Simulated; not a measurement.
An input:

Input:
```yaml
crystal:
  lattice:
    - [0.0, 2.0012279551, 2.0012279551]
    - [2.0012279551, 0.0, 2.0012279551]
    - [2.0012279551, 2.0012279551, 0.0]
  atoms:
    - { symbol: Ag, position: [0.0, 0.0, 0.0] }
kpoints:
  mp_grid: { grid: [17, 17, 17] }
  band_path:
    path:
      - [[0.0, 0.0, 0.0], [0.5, 0.0, 0.5], [0.625, 0.25, 0.625]]  # Γ-X-U
      - [[0.375, 0.375, 0.75], [0.0, 0.0, 0.0], [0.5, 0.5, 0.5], [0.5, 0.25, 0.75], [0.5, 0.0, 0.5]]  # K-Γ-L-W-X
    npoints: 18
basis: { xc_grid: 2 }
hamiltonian:
  xc: lda
  pseudopotentials: { paw: { folder: ./paw }, kind: paw }
scf:
  n_extra_bands: 8
  convergence: { dr2_threshold: 0.0000000001 }
  occupations: { method: gaussian, width: 0.1 }
checkpoint: { write: metal.run }
output:
  forces: true
  stress: true
  eigenvalues: true
  cutoff_correction: 700 eV
  dos:
    e_range: [-15.0, 12.0]
    de: 0.05
    nscf_kmesh: { grid: [27, 27, 27] }
    projected: { site_lists: { cell: [Ag] } }
```

Q: How many symmetry operations and irreducible k-points will the run report?

A: 48 operations, 165 of 4913 k-points.

Q: With a cutoff of 420 eV, how many plane waves at Γ?

A: 331.

It took about 8 core-seconds (a rough figure) on shared server cores.

Space group Fm-3m (fcc (Cu type)). The cell keeps a stress of up to 0.2 GPa. The cell was relaxed with LDA under the symmetry of its start; phonons on a q-mesh show no instability. The run is not spin-polarised.

Potentials: the earlier of the program's two PAW sets. The files were generated under PBE; for other functionals the program regenerates the frozen cores, and for LDA and PBEsol the local potential too.

The program is a plane-wave DFT code.
